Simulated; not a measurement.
# YCdAs4, settings compared

The input file (plane waves):

```yaml
crystal:
  lattice:
    - [0.0, 3.918806, 3.918806]
    - [3.918806, 0.0, 3.918806]
    - [3.918806, 3.918806, 0.0]
  atoms:
    - { symbol: As, position: [0.37413, 0.37413, 0.37413] }
    - { symbol: As, position: [0.87761, 0.37413, 0.37413] }
    - { symbol: As, position: [0.37413, 0.37413, 0.87761] }
    - { symbol: As, position: [0.37413, 0.87761, 0.37413] }
    - { symbol: Cd, position: [0.0, 0.0, 0.0] }
    - { symbol: "Y", position: [0.75, 0.75, 0.75] }
  symmetry: { tolerance: 0.0003 }
kpoints:
  mp_grid: { grid: [4, 4, 4], shift: [0, 0, 0] }
magnetization:
  spin_polarized: false
scf:
  occupations: { method: gaussian, width: 0.0397 }
hamiltonian:
  pseudopotentials: { kind: paw }
  xc: r2scan
basis:
  ecutwfc: 500
output:
  forces: true
  stress: true
  eigenvalues: true
  write_density: true
  write_potential: true
  elf: true
  volumetric_format: npy
relax:
  max_steps: 40
  cell: {}
```

Run with:

```bash
dft run input.yaml --threads 1 --pin off --max-ram 2560MiB --backend cpu --events-out ev --progress --plain --runs-dir out
```

Origin of the cell: a known structure type with other elements, at an estimated volume, so it need not be a known compound.

Output of this run (shortened):

```
Pseudopotentials: kind: paw
Pseudopotential: As, paw, valence charge 15, recommended cutoff 500 eV (meta_gga), As.paw
Pseudopotential: Cd, paw, valence charge 20, recommended cutoff 500 eV (meta_gga), Cd.paw
Pseudopotential: Y, paw, valence charge 11, recommended cutoff 500 eV (meta_gga), Y.paw
Functional definition: r2SCAN
  exchange = r2scan_x(k0 = k0, k1 = k1, a1 = a1)
  correlation = r2scan_c
Crystal: 6 atoms, lattice volume = 120.363 Å³
Basis set: ecut = 500 eV, 3119 PW (Γ), exchange–correlation on 180×180×180 points (64 copies of the dense FFT grid, shifted against one another)
Bands: 55, of which v1, the nominal top of the filled ones, is band 46 counted from 1 (45 counted from 0)
Symmetry: 24 space group operations
[… 11 lines left out …]
Initial density: superposition of atomic densities (neutral atoms: chi_scale 0, normalization atom), corrected by the library's trained network
Functional: x = r2scan, c = r2scan; τ floored in thin density (d = 2e-4 eV/Å³)
SCF iter   1: F=—  HF=-31586.943395 eV  Δρ=5.90e-3  dr2=1.19e-1  dr2_τ=1.11e-2  defer=2
SCF iter   2: F=—  HF=-31586.985464 eV  Δρ=3.32e-3  dr2=3.22e-2  dr2_τ=9.37e-4  defer=14
SCF iter   3: F=—  HF=-31586.981750 eV  Δρ=1.14e-3  dr2=2.43e-3  dr2_τ=1.51e-4  defer=14
SCF iter   4: F=—  HF=-31586.982082 eV  Δρ=4.40e-4  dr2=1.97e-4  dr2_τ=1.24e-5  defer=14
SCF iter   5: F=—  HF=-31586.982187 eV  Δρ=1.42e-4  dr2=4.37e-5  dr2_τ=1.99e-6  defer=14
SCF iter   6: F=—  HF=-31586.982250 eV  Δρ=3.94e-5  dr2=1.40e-6  dr2_τ=9.69e-8  defer=14
SCF iter   7: F=—  HF=-31586.982251 eV  Δρ=9.45e-6  dr2=1.34e-7  dr2_τ=4.67e-9  defer=14
SCF iter   8: F=-31586.982251 eV  HF=-31586.982251 eV  Δρ=3.30e-6  dr2=1.11e-8  dr2_τ=4.55e-10
relax step   1: F+E_penalty+E_count = -31586.982251 eV  Δ(F+E_penalty+E_count) = +0.000e0 eV  max|allowed force component| = 1.149e-1 eV/Å  Δτ_max = 0.0000 Å  P = +4.166 GPa  Ω = 120.363 Å³ […]
relax step   2: F+E_penalty+E_count = -31587.040935 eV  Δ(F+E_penalty+E_count) = -5.868e-2 eV  max|allowed force component| = 1.898e-2 eV/Å  Δτ_max = 0.0118 Å  P = -1.812 GPa  Ω = 130.096 Å³ […]
relax step   3: F+E_penalty+E_count = -31587.061651 eV  Δ(F+E_penalty+E_count) = -2.072e-2 eV  max|allowed force component| = 5.166e-3 eV/Å  Δτ_max = 0.0018 Å  P = -0.202 GPa  Ω = 126.985 Å³ […]
relax step   4: F+E_penalty+E_count = -31587.061993 eV  Δ(F+E_penalty+E_count) = -3.419e-4 eV  max|allowed force component| = 4.015e-3 eV/Å  Δτ_max = 0.0005 Å  P = +0.006 GPa  Ω = 126.602 Å³ […]
relax step   5: F+E_penalty+E_count = -31587.063583 eV  Δ(F+E_penalty+E_count) = -1.590e-3 eV  max|allowed force component| = 4.056e-3 eV/Å  Δτ_max = 0.0000 Å  P = +0.011 GPa  Ω = 126.602 Å³  stress off target by 1.10e-2 GPa […]
SCF 5 converged in 7 iterations: F = -31587.063583 eV  dr2 = 5.08e-12
basis re-selected at this cell: Δ(F+E_penalty+E_count) = -1.590e-3 eV, ΔP = +0.005 GPa vs the last step (what re-selecting the basis moved, of the pressure what is left beyond the Pulay corre […]
SCF converged after 7 iterations
Free energy (F): -31587.063583 eV
Harris-Foulkes:  -31587.063583 eV  (|F-HF|=0.00e0)
Internal energy: -31587.055280 eV  (E = F + TS)
E sigma→0 (E₀):  -31587.059431 eV
Entropy (-TS):   -0.008303 eV (-1.384 meV/atom)
Fermi energy:    13.139027 eV
--- Per-component energies (eV) ---
  E_band       = -1404.268407
  E_kinetic    = 1220.876425
  E_local      = -10072.620995  (includes V_loc(G=0)·N_el)
  E_nonlocal   = -2599.944175
  E_hartree    = 5265.715745
  E_xc         = -635.033356
  E_vxc        = -809.898121  (∫ρ·V_xc dr)
  E_paw        = -14333.395753  (= ΣΔE_a)
  E_vpaw       = 277.565484  (= ΣTr[D̂ρ^β])
  E_aug_tail   = -0.000014  (compensation charges beyond the density's cutoff)
  E_vtau       = 48.321582  (kinetic-family band-sum trace: ∫τ·v_τ [+ j·A + Jᵃ·Aᵃ] dr)
  E_ewald      = -10426.104800
  E_core_change = -6.548355  (= ΣΔE_core)
  E_smearing   = -0.008303  (= −TS)
  Σ components = -31587.063583   (vs F -31587.063583, Δ=0.00e0)
--- Forces (eV/Å), atoms counted from 1 ---
  atom   1  As     0.004056     0.004056     0.004056
  atom   2  As     0.004056    -0.004056    -0.004056
  atom   3  As    -0.004056    -0.004056     0.004056
  atom   4  As    -0.004056     0.004056    -0.004056
  atom   5  Cd    -0.000000     0.000000     0.000000
  atom   6  Y     -0.000000    -0.000000    -0.000000
  max |Σ_I F_I| component: 2.32e-16 eV/Å
--- Stress (GPa, compression-positive) ---
        0.011038       0.000000       0.000000
        0.000000       0.011038       0.000000
        0.000000      -0.000000       0.011038
  P = ⅓ Tr σ = 0.0110 GPa (0.110 kbar)
--- Relaxed structure (4 steps of the walk, 4 accepted, 1 SCFs on fresh bases) ---
  F+E_penalty+E_count = -31587.063583 eV   max|allowed force component| = 4.056e-3 eV/Å   (the final SCF, on the basis selected at the relaxed cell)
  cell:  # Å, volume = 126.6024 Å³
    - [0.0, 3.985388, 3.985388]
    - [3.985388, 0.0, 3.985388]
    - [3.985388, 3.985388, 0.0]
  atoms:
    - { symbol: As, position: [0.374908, 0.374908, 0.374908] }
    - { symbol: As, position: [0.875276, 0.374908, 0.374908] }
    - { symbol: As, position: [0.374908, 0.374908, 0.875276] }
    - { symbol: As, position: [0.374908, 0.875276, 0.374908] }
    - { symbol: Cd, position: [-2.858e-19, 0.0, 1.982e-19] }
    - { symbol: Y, position: [0.750000, 0.750000, 0.750000] }
```

The same input was run again with these changes:

1. `scf.convergence.dr2_threshold` default → 1.0e-05
2. `scf.algorithm` default → direct_min
3. `scf.mixing.preconditioner` default → kerker; `scf.occupations.width` 0.0397 → 0.15
4. `crystal.lattice` scaled; `scf.max_iter` default → 60

```tsv
run	end	SCF iterations	volume (Å³/atom)	max force component (eV/Å)	moment (μB)	ΔE(σ→0) (meV/atom)
base	converged	34	21.10	0.004	–	0
1	converged	22	21.10	0.004	–	0.00
2	converged	28	21.10	0.004	–	0.00
3	converged	36	21.12	0.003	–	-1.77
4	converged	131	21.11	0.001	–	–
```

Energies are compared only where functional, datasets, charge and starting cell are the same.

Caveats of the base run: no moments, though an odd count or open d shells may carry them; the k mesh is coarse if the cell is a metal; the relaxation held the start's symmetry, so the end may be a saddle point.

Run 1: the SCF threshold is loose for forces.

Time of the base run: 29 s on 1 thread of Intel(R) Xeon(R) 6975P-C (Granite Rapids), with other jobs on the host, peak memory 0.85 GiB, from the program's own first density.
